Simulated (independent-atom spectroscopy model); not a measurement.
Model calculation of the angle-resolved photoelectron peak ratio of a uniform film on a substrate, with effective attenuation lengths from TPP-2M inelastic mean free paths (nominal band gaps) corrected for elastic scattering by the single-scattering albedo, Dirac-Hartree-Slater cross sections, magic-angle geometry in the dipole approximation. Angles are from the surface normal. Film LiNbO₃ (4.19 g/cm³) on SrTiO₃ (5.12 g/cm³), photon energy 1253.6 eV, peaks Nb 3d5/2 (film) and Ti 2p3/2 (substrate).

Attenuation lengths: 1.88 nm for the film peak in the film, 1.50 nm for the substrate peak in the film and 1.37 nm in the substrate.

Q: The model is R = R∞·[1 − exp(−d/(L_f cos θ))]/exp(−d/(L_s cos θ)), with L_f and L_s the lengths of the film and substrate peaks in the film, and R∞ = 1.360 the ratio of the two bulk signals. How thick is the film?

```tsv
emission angle (°)	film/substrate ratio
0	1.25
10	1.28
20	1.37
30	1.55
40	1.89
45	2.15
50	2.54
55	3.11
```

A: d = 1.1 nm. At normal emission 1 − exp(−d/L_f) = 0.442 and exp(−d/L_s) = 0.481, which gives R ≈ 1.25.
